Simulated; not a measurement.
In:
```yaml
crystal:
  lattice:
    - [1.63372, 0.94323, 8.32117]
    - [-1.63372, 0.94323, 8.32117]
    - [0.00000, -1.88646, 8.32117]
  atoms:
    - { symbol: In, position: [0.00000, 0.00000, 0.00000] }
    - { symbol: In, position: [0.77783, 0.77783, 0.77783] }
    - { symbol: In, position: [0.22217, 0.22217, 0.22217] }
```

Relaxed with PBEsol. Special points in fractions of this cell's reciprocal vectors: Γ (0.000, 0.000, 0.000); T (0.500, 0.500, 0.500); H2 (0.825, 0.175, 0.500); H0 (0.500, -0.175, 0.175); L (0.500, 0.000, 0.000); S0 (0.338, -0.338, 0.000); S2 (0.662, 0.000, 0.338); F (0.500, 0.000, 0.500).

List the band energies nearest the Fermi level at these points for the unnamed program at the PBEsol level (PAW).

In eV from the Fermi level; about four levels below and three above (degenerate sets whole), none deeper than 8.9 eV; points with the same levels are listed once.

```tsv
k	below	above
Γ	-7.34 -7.33	0.05 0.05 9.39 9.39
T	-4.80 -3.64	5.21 5.23 8.98 8.98
H2	-2.76 -1.69 -0.84 -0.70	0.70 0.73 1.59
L	-2.96 -2.85 -1.30 -1.18	3.12 3.94 5.07 5.07
S0	-1.51 -1.38 -0.11 -0.06	1.28 1.36 3.48
F	-3.47 -3.17 -0.59 -0.43	1.74 3.23 4.39
```

Space group R-3m (9R (Sm type)). The workflow started from a Materials Project entry (that database holds measured and hypothetical structures alike); the Crystallography Open Database copy checked does not list it. It is not the phase usual at ambient conditions (space group No. 139). Symmetry was held in the PBEsol relaxation; whether a distortion lowers the energy is not shown. Spin–orbit coupling is left out wherever it is not named.

Potentials: the later of the program's two PAW sets.
